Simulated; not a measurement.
## How far is this NdS5 from the hull?

Computed with an electronic-structure code, DFT PBE, scalar-relativistic, plane waves, PAW, and for the lanthanide a 4f-in-core norm-conserving potential. No spin polarisation.

The zero of energy is the elements' standard structures at the same level; no fitted shifts are applied.

All energies are static (0 K, no zero-point motion). In NdS5 R-3m an odd number of valence electrons (the lanthanide is held trivalent, its 4f shell in the core) allows no gap without spin; another valence of the lanthanide, a larger cell or a magnetic state could open one. The reference form of S is held partly by dispersion forces, which this level lacks.

The competitors are the elements and 5 reference phases of this chemical system (from databases or known types: Nd10S19, Nd2S3, Nd3S4, NdS, NdS2), relaxed at the same level; other known phases may be missing.

The candidate was reached from: Tb5Mg type (R32), changed on relaxing.

```
Nd S
1.0
     3.72624    2.15135    3.76450
    -3.72624    2.15135    3.76450
     0.00000   -4.30270    3.76450
Nd S
1 5
Direct
  0.50000 0.50000 0.50000
  0.50000 0.50000 0.00000
  0.50000 0.00000 0.50000
  0.00000 0.50000 0.50000
  0.24613 0.24613 0.24613
  0.75387 0.75387 0.75387
```

Q: Into what would it decompose?

A: Its formation energy is -0.508 eV/atom. The lowest competing mixture at this composition is this:

```
  phase      space group             source  share of atoms  ΔE_f (eV/atom)
      S                -            element          0.5167         -0.0011
Nd10S19  P4_2/n (No. 86)  Materials Project          0.4833          -1.805
```

The lowest database cell of S (-0.0011) lies slightly below the reference, hence the non-zero entry.

The mixture lies at -0.873 eV/atom, and the candidate lies 0.36 eV/atom above it. The candidate matches no cell in the subsets of the Crystallography Open Database and the Materials Project at hand. A phase this far over the hull is unlikely to be made. It holds S–S nets (shortest 2.37 Å).

The lanthanide is trivalent by construction, without f bands, f moments or other valences. The reference runs of the other elements, and any phases without the lanthanide, used 420 eV, which shifts energies against them by under 10 meV/atom. The lanthanide's reference is the lowest of its hcp, dhcp and fcc cells.
